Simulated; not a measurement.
**Question.** Each is relaxed and computed with an electronic-structure code at the LDA level (PAW). Which is the only metal?
(A) HfC, anti-NiAs type (C on the Ni sites, Hf on the As sites)
(B) HfO2, rutile
(C) AlSiCN, P3m1 (Al on 1b, Si on 1c, C on 1b, N on 1c)
(D) SrHfO3, cubic perovskite

**Answer.** A, HfC, anti-NiAs type. HfC: metal; HfO2: gap 3.88 eV (direct); SrHfO3: gap 3.70 eV (indirect); AlSiCN: gap 3.27 eV (indirect). Not the usual ambient phase: HfC, anti-NiAs type; HfO2, rutile. Standing as an ambient phase not checked: SrHfO3, cubic perovskite; AlSiCN, P3m1 (Al on 1b, Si on 1c, C on 1b, N on 1c). Unstable at this level: SrHfO3, cubic perovskite. All cells were relaxed under the symmetry of their starts (and spin orders); stability against distortions was not tested throughout. Rows with no word on spin ran without spin polarisation. Scalar-relativistic: spin–orbit coupling is off unless named, which matters more the heavier the elements.

Potentials: the later of the program's two PAW sets.
